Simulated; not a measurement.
**MgAu: reading a single point**

```
CELL_PARAMETERS angstrom
3.32321 0.00000 0.00000
0.00000 3.32321 0.00000
0.00000 0.00000 3.32321
ATOMIC_POSITIONS crystal
Mg 0.00000 0.00000 0.00000
Au 0.50000 0.50000 0.50000
```

Level: r2SCAN, no spin polarisation; 500 eV; 8×8×8 Γ-centred mesh; tetrahedron occupations; fixed geometry.

Question: Is there a gap?

Answer: It is a metal, with about 0.59 states/eV a cell as the mean within 0.25 eV of the Fermi level.

Question: What do density and ELF say about some of the short contacts?

Answer: Mg–Au at 2.88 Å: least valence density 0.13 e/Å³ and ELF 0.09 there. Mg–Mg at 3.32 Å: least valence density 0.09 e/Å³ and ELF 0.26 there. Au–Au at 3.32 Å: least valence density 0.17 e/Å³ and ELF 0.22 there. These are pseudo-fields; inside the PAW spheres they differ from the all-electron ones.

Question: Give the Bader charges.

Answer: Bader charges in e: Mg +1.62, Au -1.62. In the mean Mg gives up most and Au takes most.

Question: What is the formation energy?

Answer: -0.60 eV an atom against the elements' usual phases (free molecules for gases, crystals otherwise, with no correction for O₂ or N₂), so it is bound against them; other compounds may still compete. Relaxing would lower it.

Question: What does the stress say?

Answer: The pressure is -3.9 GPa (compression positive), so with the atoms held at these fractions the cell would first shrink.

Origin: a known structure type with other elements, at an estimated volume, so it need not be a known compound. Caveats: empty levels are not fully converged; forces and stress under tetrahedra may miss the slope of the energy.

Cost: the run behind this (2 atoms in its input) took 19 s of wall time on one thread (processor not recorded). Command: `dft run input.yaml --threads 1 --pin off --max-ram 2560MiB --backend cpu --events-out ev --progress --plain --runs-dir out`. The program was a development build.
